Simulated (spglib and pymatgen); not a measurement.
Space group I4/mmm (No. 139); a = b = 3.8686 Å, c = 6.4042 Å, α = β = γ = 90.00°

| atom | site | symmetry | x | y | z |
|---|---|---|---|---|---|
| Ca | 2a | 4/mmm | 0.0000 | 0.0000 | 0.0000 |
| C | 4e | 4mm | 0.0000 | 0.0000 | 0.4021 |

**Question.** What layers does a cut along (001) meet, and what is the surface unit cell?

**Answer.** Surface mesh 3.869 Å × 3.869 Å, angle 90.0°, area 14.97 Å². The stacking repeats (up to a lateral shift) every 3.202 Å. Layers (atoms within 0.1 Å grouped), per mesh:

| layer | height (Å) | atoms | formal charge | gap to next (Å) |
|---|---|---|---|---|
| 1 | 0.00 | C | -1 | 0.63 |
| 2 | 0.63 | Ca | +2 | 0.63 |
| 3 | 1.25 | C | -1 | 1.95 |

With formal charges Ca +2, C -1: the layers are charged, but a repeat unit that starts at layer 1 has no dipole, Tasker type II (non-polar for that cut).

Structure: Materials Project mp-2482, relaxed with DFT. (spglib and pymatgen; tolerance 0.01 Å.)
